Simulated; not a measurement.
Starting cell, hypothetical TaGe₂ (fluorite):

```xyz
6
Lattice="0.0000 6.2739 6.2739 3.1369 0.0000 3.1369 3.1369 3.1369 0.0000" Properties=species:S:1:pos:R:3 pbc="T T T"
Ta     0.0000     0.0000     0.0000
Ta     3.1369     3.1369     6.2739
Ge     1.5685     1.5685     1.5685
Ge     1.5685     4.7054     4.7054
Ge     4.7054     4.7054     4.7054
Ge     4.7054     7.8423     7.8423
```

A phonon eigenvector at L = (0.5, 0.0, 0.0) is frozen into this cell: atom i moves by Q times the vector below, so Q is the largest atomic displacement, in Å. The cell is held. (q is in reciprocal vectors of the primitive cell; the cell shown is doubled to hold the pattern.)

| atom | x | y | z |
|---|---|---|---|
| Ta1 | 0.490 | -0.490 | -0.490 |
| Ta2 | -0.490 | 0.490 | 0.490 |
| Ge3 | -0.577 | 0.577 | 0.577 |
| Ge4 | 0.577 | -0.577 | -0.577 |
| Ge5 | 0.577 | -0.577 | -0.577 |
| Ge6 | -0.577 | 0.577 | 0.577 |

Computed with PBE (plane waves to 420 eV, PAW, scalar-relativistic). k mesh 13×13×13 (Γ-centred), Fermi-Dirac smearing 0.05 eV. With partly filled bands, energies and forces of such displacements shift with the k mesh and the smearing. Spin-orbit coupling is left out, though Ta is heavy. TaGe2 is run without spin polarisation. TaGe2 was placed on the fluorite prototype; in this space group it isn't among the measured cells at hand, so it is a hypothetical phase, unless it forms under other conditions. TaGe2 was relaxed with its symmetry unable to fall.

```json
[
 {"Q (Å)": "-0.660", "−dE/dQ from forces (eV/Å)": "3.725"},
 {"Q (Å)": "-0.550", "−dE/dQ from forces (eV/Å)": "2.499"},
 {"Q (Å)": "-0.440", "−dE/dQ from forces (eV/Å)": "0.623"},
 {"Q (Å)": "-0.330", "−dE/dQ from forces (eV/Å)": "-1.258"},
 {"Q (Å)": "-0.220", "−dE/dQ from forces (eV/Å)": "-2.375"},
 {"Q (Å)": "-0.110", "−dE/dQ from forces (eV/Å)": "-2.017"},
 {"Q (Å)": "0.000", "−dE/dQ from forces (eV/Å)": "0.000"},
 {"Q (Å)": "0.110", "−dE/dQ from forces (eV/Å)": "2.017"},
 {"Q (Å)": "0.220", "−dE/dQ from forces (eV/Å)": "2.375"},
 {"Q (Å)": "0.330", "−dE/dQ from forces (eV/Å)": "1.258"},
 {"Q (Å)": "0.440", "−dE/dQ from forces (eV/Å)": "-0.623"},
 {"Q (Å)": "0.550", "−dE/dQ from forces (eV/Å)": "-2.499"},
 {"Q (Å)": "0.660", "−dE/dQ from forces (eV/Å)": "-3.725"}
]
```

Question: What harmonic wavenumber does the curvature at Q = 0 give?

Answer: 101i cm⁻¹. E″ = -20.85 eV/Å², M = Σ mᵢ|uᵢ|² = 551.3 u, ν̃ = 521.5·√(|E″|/M), imaginary since E″ < 0.

(A displaced cell: forces are minus the slopes of the energy, force constants its curvatures, and phonons follow from these.)
